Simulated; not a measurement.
# Cm2Ge (antifluorite structure)

Computed with an electronic-structure code (plane waves, PAW, 420 eV cutoff): PBE, scalar-relativistic, collinear spin, Γ-centred 10×10×10 mesh, 0.05 eV Gaussian smearing. The datasets are the program's generated set soft_2.

```xyz
3
Lattice="0.0000 3.5072 3.5072 3.5072 0.0000 3.5072 3.5072 3.5072 0.0000" Properties=species:S:1:pos:R:3 pbc="T T T"
Cm    1.7536    1.7536    1.7536
Cm    5.2608    5.2608    5.2608
Ge    0.0000    0.0000    0.0000
```

The cell came from substitution into a structure type; no database entry of this phase was matched, which doesn't show that none exists.

The geometry is fixed. Moments are started on Cm in several ways. Signs follow the order of those atoms. q is the propagation vector of an order in a doubled cell, in units of this cell's reciprocal vectors; doubled cells take an equivalent mesh or are counted from a ferromagnetic run in the same cell, unless said otherwise. Energies count from the first row, the state in which the cell was relaxed.

The starts:
- ferromagnetic
- no spin polarisation
- antiferromagnetic in the cell, signs +-
- antiparallel, q = (0, 0, 1/2), signs ++--
- antiparallel, q = (0, 1/2, 1/2), signs ++--

Problem. Which start ends lowest?

Solution. Lowest: ferromagnetic.

```tsv
start	largest typed moment (μB)	ΔE (meV/atom)	gap on the mesh (eV)	P (GPa)	final spin moments (μB)
ferromagnetic	7.58	0.0	metal	0.0	Cm 6.91; Ge -0.06
no spin polarisation	0.00	3151.9	metal	-7.6	none
antiferromagnetic in the cell, signs +-	7.00	61.6	metal	-0.1	Cm 6.72, -6.72
antiparallel, q = (0, 0, 1/2), signs ++--	7.00	29.4	metal	-0.2	Cm 6.81, -6.81
antiparallel, q = (0, 1/2, 1/2), signs ++--	7.00	67.9	metal	0.0	Cm 6.76, -6.76
```

The program noted a lower state or an instability beside: antiferromagnetic in the cell, signs +-; antiparallel, q = (0, 0, 1/2), signs ++--; antiparallel, q = (0, 1/2, 1/2), signs ++--. The lower rows of the table may be what it saw.

The atoms aren't at rest in: antiparallel, q = (0, 0, 1/2), signs ++-- (forces up to 0.09 eV/Å), so relaxing would lower that row.

The row without spin polarisation prices the pairing of the open shell's electrons, not a magnetic ordering energy.

Only orders that fit these small cells were tried, so the real crystal's order may be another.

Without a U the 5f levels of Cm lie too near the Fermi level, so their share of the states there, and what hangs on it, is overstated. These numbers lack spin–orbit coupling. Site moments are of spin, integrated over atomic spheres.

The open shells may stand above their lowest state.

Cost: 7 of the runs behind this (inputs of 3 to 6 atoms) took 5.2 to 80 s of wall time each (median 30 s), on 2 threads (processor not recorded). The program was a development build.
